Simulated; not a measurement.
hypothetical CrGe (rock salt)

```xyz
2
Lattice="0.0000 2.5240 2.5240 2.5240 0.0000 2.5240 2.5240 2.5240 0.0000" Properties=species:S:1:pos:R:3 pbc="T T T"
Ge     0.0000     0.0000     0.0000
Cr     2.5240     2.5240     2.5240
```

The slice is a {100} plane (indices of the conventional cell) through the point (0.000, 0.000, 0.000) (fractional), spanned by u = [100] and v = [0 1 -1] in vectors of this cell: u (3.57 Å) and v (3.57 Å, at 90° to u). It covers one period; positions are fractions (u, v).

The numbers are results of r2SCAN (plane waves to 500 eV, PAW, scalar-relativistic), not measurements. k mesh 16×16×16. Near the nuclei the fields are pseudised (PAW); where an atom keeps semicore shells as valence, they peak there. CrGe was placed on the rocksalt prototype; in this space group it isn't among the measured cells at hand, so it is a hypothetical phase, unless it forms under other conditions. CrGe was relaxed with its symmetry unable to fall. Relaxed CrGe ends ferromagnetic. The magnetic order is the one the run started from; other orders were not tried.

Three fields on this plane, each scaled to ten steps between its own extremes (0 low, 9 high; the total valence density on a logarithmic scale, the potential cut 8 eV below its top; x marks points blanked near nuclei; v = 0 in the bottom row):

Map A
```
|xxxxxxx00122222100xxxxxx|
|xxxxxxx01122322110xxxxxx|
|xxxxxxx01234443210xxxxxx|
|xxxxxx0123556553210xxxxx|
|xxxxx012357999753210xxxx|
|xxxx01235xxxxxxx53210xxx|
|00001235xxxxxxxxx5321000|
|0011235xxxxxxxxxxx532110|
|111235xxxxxxxxxxxxx53211|
|122357xxxxxxxxxxxxx75322|
|222459xxxxxxxxxxxxx95422|
|223469xxxxxxxxxxxxx96432|
|222459xxxxxxxxxxxxx95422|
|122357xxxxxxxxxxxxx75322|
|111235xxxxxxxxxxxxx53211|
|0011235xxxxxxxxxxx532110|
|00001235xxxxxxxxx5321000|
|xxxx01235xxxxxxx53210xxx|
|xxxxx012357999753210xxxx|
|xxxxxx0123556553210xxxxx|
|xxxxxxx01234443210xxxxxx|
|xxxxxxx01122322110xxxxxx|
|xxxxxxx00122222100xxxxxx|
|xxxxxxx00112221100xxxxxx|
```

Map B
```
|xxxxxxx89853335898xxxxxx|
|xxxxxxx99742224799xxxxxx|
|xxxxxxx99531113599xxxxxx|
|xxxxxx9963100013699xxxxx|
|xxxxx996300000003699xxxx|
|xxxx99620xxxxxxx02699xxx|
|88999620xxxxxxxxx0269998|
|9999630xxxxxxxxxxx036999|
|887530xxxxxxxxxxxxx03578|
|654310xxxxxxxxxxxxx01345|
|432100xxxxxxxxxxxxx00123|
|332100xxxxxxxxxxxxx00123|
|432100xxxxxxxxxxxxx00123|
|654310xxxxxxxxxxxxx01345|
|887530xxxxxxxxxxxxx03578|
|9999630xxxxxxxxxxx036999|
|88999620xxxxxxxxx0269998|
|xxxx99620xxxxxxx02699xxx|
|xxxxx996300000003699xxxx|
|xxxxxx9963100013699xxxxx|
|xxxxxxx99531113599xxxxxx|
|xxxxxxx99742224799xxxxxx|
|xxxxxxx89853335898xxxxxx|
|xxxxxxx89864346898xxxxxx|
```

Map C
```
|xxxxxxx85310001358xxxxxx|
|xxxxxxx85320002358xxxxxx|
|xxxxxxx85421112458xxxxxx|
|xxxxxx9764333334679xxxxx|
|xxxxx987666666666789xxxx|
|xxxx98878xxxxxxx87889xxx|
|88887779xxxxxxxxx9777888|
|5555668xxxxxxxxxxx866555|
|333446xxxxxxxxxxxxx64433|
|112236xxxxxxxxxxxxx63221|
|000136xxxxxxxxxxxxx63100|
|000136xxxxxxxxxxxxx63100|
|000136xxxxxxxxxxxxx63100|
|112236xxxxxxxxxxxxx63221|
|333446xxxxxxxxxxxxx64433|
|5555668xxxxxxxxxxx866555|
|88887779xxxxxxxxx9777888|
|xxxx98878xxxxxxx87889xxx|
|xxxxx987666666666789xxxx|
|xxxxxx9764333334679xxxxx|
|xxxxxxx85421112458xxxxxx|
|xxxxxxx85320002358xxxxxx|
|xxxxxxx85310001358xxxxxx|
|xxxxxxx85310001358xxxxxx|
```

Task: Assign the maps to these fields: ELF of the up spins; valence electron density; spin density, up minus down.

Result: A is the spin density, up minus down; B is the ELF of the up spins; C is the valence electron density.
